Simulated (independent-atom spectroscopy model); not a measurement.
# X-ray reflectivity of TiO₂ / WSe₂ / InP

Simulated: specular X-ray reflectivity by Parratt recursion with Névot-Croce roughness and Henke factors; no beam divergence or background; θ is the grazing angle of incidence, not 2θ. Photon energy 8047.8 eV; layers from the top.

```csv
layer,density (g/cm³),thickness (nm),roughness of its top (nm)
TiO₂,3.73,5.37,0.11
WSe₂,8.19,18.7,0.21
InP,4.81,substrate,0.8
```

(θ (°), log₁₀ R): (0.090, -0.01), (0.130, -0.02), (0.170, -0.03), (0.210, -0.04), (0.250, -0.05), (0.290, -0.08), (0.330, -0.14), (0.370, -0.38), (0.410, -1.59), (0.450, -1.99), (0.490, -2.21), (0.530, -2.33), (0.570, -2.32), (0.610, -2.90), (0.650, -2.69), (0.690, -2.24), (0.730, -2.23), (0.770, -2.51), (0.810, -2.74), (0.850, -2.58), (0.890, -2.52), (0.930, -2.69), (0.970, -3.04), (1.010, -3.22), (1.050, -3.16), (1.090, -3.25), (1.130, -3.63), (1.170, -4.40), (1.210, -4.58), (1.250, -4.50), (1.290, -5.31), (1.330, -4.76), (1.370, -4.11), (1.410, -3.95), (1.450, -3.98), (1.490, -3.98), (1.530, -3.85), (1.570, -3.76), (1.610, -3.77), (1.650, -3.86), (1.690, -3.95), (1.730, -3.97), (1.770, -4.00), (1.810, -4.12), (1.850, -4.31), (1.890, -4.50), (1.930, -4.67), (1.970, -4.87), (2.010, -5.24), (2.050, -5.81), (2.090, -5.79), (2.130, -5.43), (2.170, -5.21), (2.210, -5.01), (2.250, -4.84), (2.290, -4.72), (2.330, -4.66), (2.370, -4.64), (2.410, -4.62), (2.450, -4.62)

The reflectivity stays below one half from 0.37° on. Away from its ends the grid shows 7 minima deeper than 0.02 in log₁₀ R, and log₁₀ R is -4.6 at 2.45°.
